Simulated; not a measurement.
Structure search for NbAg3

The calculation used DFT PBE, scalar-relativistic, plane waves, PAW. Settings: cutoff 420 eV, Γ-centred meshes spaced at most about 0.3 Å⁻¹, and about 0.25 Å⁻¹ or finer for metals (2π included), Gaussian smearing. Spin is collinear in cells that carry moments; the others ran without spin or lost their moments.

Energies over the elements count from the elements' standard structures at the same level, with no fitted energy shifts.

All energies are static (0 K, no zero-point motion). Larger cells and other orderings weren't all tried, so the list isn't exhaustive. The magnetic state reached may not be the lowest.

Invented guesses were relaxed alike, and ends that match in structure, energy and magnetic state were merged. ΔE counts from the first row. Coordination counts all near atoms (those within 1.25 times the shortest distance at each site; a plus sign parts nearer from farther groups; a slash parts the counts of unlike sites). The ends were matched against large subsets of the Crystallography Open Database and the Materials Project, so a missing match doesn't prove that a structure is unreported.

```csv
#,reached from,type and space group,atoms,Å³/atom,coordination,ΔE (meV/atom),gap on mesh (eV),moments,in databases
1,BiF3 (D0_3) type (Fm-3m),"BiF3 (D0_3), Fm-3m (No. 225)",4,17.7,"Nb 8+6, Ag 8+6",0,0.00,none,no match
2,Cu3Au (L1_2) type (Pm-3m),"Cu3Au (L1_2), Pm-3m (No. 221)",4,18.3,"Nb 12, Ag 12",219,0.00,none,no match
3,random cell,P6/mmm (No. 191),4,25.9,"Nb 2, Ag 6/8",908,0.00,"parallel, 2.0 μB",no match
4,ReO3 type (Pm-3m),"ReO3, Pm-3m (No. 221)",4,37.1,"Nb 6, Ag 2",1419,0.00,none,no match
```

The lowest: Space group Fm-3m (No. 225), cubic, a = 6.567 Å. Nb is surrounded by 8 Ag at 2.84 Å and 6 Ag at 3.28 Å; Ag on a site of symmetry m-3m has 8 Ag at 2.84 Å and 6 Nb at 3.28 Å; Ag on a site of symmetry -43m has 4 Ag at 2.84 Å, 4 Nb at 2.84 Å and 6 Ag at 3.28 Å. Its energy over the elements is +0.35 eV/atom. The separate elements lie lower, so it is unstable against them. An observed structure of this formula, if there is one, may be missing.

```yaml
crystal:
  lattice:
    - [0.00000, 3.28337, 3.28337]
    - [3.28337, 0.00000, 3.28337]
    - [3.28337, 3.28337, 0.00000]
  atoms:
    - { symbol: Nb, position: [0.00000, 0.00000, 0.00000] }
    - { symbol: Ag, position: [0.50000, 0.50000, 0.50000] }
    - { symbol: Ag, position: [0.25000, 0.25000, 0.25000] }
    - { symbol: Ag, position: [0.75000, 0.75000, 0.75000] }
```

The second: Space group Pm-3m (No. 221), cubic, a = 4.183 Å. Around Nb lie 12 Ag at 2.96 Å; Ag has 4 Nb at 2.96 Å and 8 Ag at 2.96 Å. Counting all near atoms, the first has Nb 8+6, Ag 8+6 and the second has Nb 12, Ag 12. Cells relaxed within their symmetry can be saddle points.

```
Nb Ag
1.0
     4.18300    0.00000    0.00000
     0.00000    4.18300    0.00000
     0.00000    0.00000    4.18300
Nb Ag
1 3
Direct
  0.00000 0.00000 0.00000
  0.00000 0.50000 0.50000
  0.50000 0.00000 0.50000
  0.50000 0.50000 0.00000
```

Some types were kept out of the candidates beforehand, so the set may lack a known form.
